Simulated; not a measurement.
NaMoO$_{2}$:
```yaml
crystal:
  lattice:
    - [5.02445, 0.00000, 0.00000]
    - [0.00000, 3.20430, 0.00000]
    - [-1.91502, 0.00000, 5.54445]
  atoms:
    - { symbol: Na, position: [0.50000, 0.00000, 0.50000] }
    - { symbol: Mo, position: [0.00000, 0.00000, 0.00000] }
    - { symbol: O, position: [0.26798, 0.00000, 0.78141] }
    - { symbol: O, position: [0.73202, 0.00000, 0.21859] }
    - { symbol: Na, position: [0.00000, 0.50000, 0.50000] }
    - { symbol: Mo, position: [0.50000, 0.50000, 0.00000] }
    - { symbol: O, position: [0.76798, 0.50000, 0.78141] }
    - { symbol: O, position: [0.23202, 0.50000, 0.21859] }
```

Relaxed with r²SCAN. The run started spin-polarised and ended antiferromagnetic, with the cell's two Mo moments antiparallel. Special points in fractions of this cell's reciprocal vectors: Γ (0.000, 0.000, 0.000); Z (0.000, 0.500, 0.000); D (0.000, 0.500, 0.500); B (0.000, 0.000, 0.500); A (-0.500, 0.000, 0.500); E (-0.500, 0.500, 0.500); C2 (-0.500, 0.500, 0.000); Y2 (-0.500, 0.000, 0.000).

**Question.** List the band energies nearest the valence-band maximum at these points for DFT-r²SCAN with PAW potentials.

**Answer.** In eV from the valence-band maximum; about four levels below and three above (degenerate sets whole), none deeper than 8.9 eV; points with the same levels are listed once.

| k | below | above |
|---|---|---|
| Γ ↑ | -3.20 -1.53 -1.06 -0.31 | 1.52 2.65 2.83 |
| Z ↑ | -4.34 -0.76 -0.16 -0.16 | 1.64 1.87 2.78 |
| D ↑ | -4.17 -0.81 -0.33 -0.15 | 1.52 1.69 2.86 |
| B ↑ | -3.29 -1.31 -1.05 -0.15 | 1.60 2.83 2.85 |
| A ↑ | -3.70 -1.35 -0.43 0.00 | 1.16 2.06 2.25 |
| E ↑ | -3.75 -1.86 -1.47 -0.14 | 2.76 3.00 3.05 |
| C2 ↑ | -3.75 -1.67 -1.22 -0.14 | 2.76 2.99 3.09 |
| Y2 ↑ | -3.79 -1.21 -0.45 -0.20 | 1.25 2.04 2.13 |

Space group C2/m. The first step of the workflow began from a Materials Project structure, measured or hypothetical; the Crystallography Open Database copy checked does not list it. Whether it is the stable phase at ambient conditions was not checked. Symmetry was held in the r²SCAN relaxation, as lowered by the spin order; its stability against distortions is not shown here. Magnetic state: antiferromagnetic, chosen from 4 collinear starts compared on coarse meshes (ties went to the first, and starts can fall back to one state), not a proven ground state. Other orbital occupations within this spin state were not tried. No Hubbard U is applied. Point labels and valley counts follow the cell and symmetry of the run, lower than the named group. Spin–orbit coupling is left out wherever it is not named.

Potentials: the later of the program's two PAW sets.
